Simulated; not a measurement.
Here is the system:

NaBr:
```
NaBr
1.0
    0.00000     3.01760     3.01760
    3.01760     0.00000     3.01760
    3.01760     3.01760     0.00000
Na Br
1 1
Direct
  0.00000   0.00000   0.00000
  0.50000   0.50000   0.50000
```

This is the PBE-relaxed structure.

Task: All from PBE in a plane-wave PAW code, unless another level is named. Estimate the gap with spin–orbit coupling.

Result: 3.90 eV.

Task: And the electron effective mass?

Result: 0.32 mₑ (isotropic).

Task: What about the hole effective mass with spin–orbit coupling, band 1 of 2 at the edge?

Result: 2.2 along [100], 3.6 along [110], 4.4 along [111] (mₑ).

Task: Predict the formation energy from the elements (no fitted shifts).

Result: -153 kJ/mol of atoms.

Task: And the band gap?

Result: 4.07 eV (direct).

Task: Next, the weight of the conduction-edge state by species (Voronoi cells)?

Result: Na 60 %, Br 40 %.

Space group Fm-3m (rock salt). Symmetry was held in the PBE relaxation; phonons on a q-mesh show no instability. The references are the lowest solids computed at this level, not always the standard phases. Spin–orbit coupling is left out wherever it is not named.

Potentials: the later of the program's two PAW sets.
